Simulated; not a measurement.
Hf$_{2}$CO$_{2}$:
```yaml
crystal:
  lattice:
    - [3.25589, 0.00000, 0.00000]
    - [-1.62795, 2.81968, 0.00000]
    - [0.00000, 0.00000, 35.00000]
  atoms:
    - { symbol: O, position: [0.33333, 0.66667, 0.43438] }
    - { symbol: Hf, position: [0.66667, 0.33333, 0.46069] }
    - { symbol: C, position: [0.00000, 0.00000, 0.50000] }
    - { symbol: Hf, position: [0.33333, 0.66667, 0.53931] }
    - { symbol: O, position: [0.66667, 0.33333, 0.56562] }
```
The layer is periodic in x and y and isolated along z.

Relaxed with r²SCAN+D4.

Question: All from r²SCAN+D4 in a plane-wave PAW code, unless another level is named. Give the gap with spin–orbit coupling.

Answer: 1.23 eV.

Question: Give the HSE06 gap on the r²SCAN+D4 cell.

Answer: 1.74 eV.

Question: Give the HSE06 ionisation potential.

Answer: 5.75 eV.

Question: And the band gap?

Answer: 1.27 eV (indirect).

Question: Next, the hole effective mass, in the valley at Γ?

Answer: band 1: 0.43 mₑ; band 2: 0.18 mₑ.

Space group P-3m1 (M2XT2 MXene (fcc sites)-type). The layer was typed in or built on a layer type; whether it exists free-standing was not checked. Symmetry was held in the r²SCAN+D4 relaxation; its stability against distortions is not shown here. No spin polarisation was allowed. Spin–orbit coupling is left out wherever it is not named.

Potentials: the later of the program's two PAW sets.
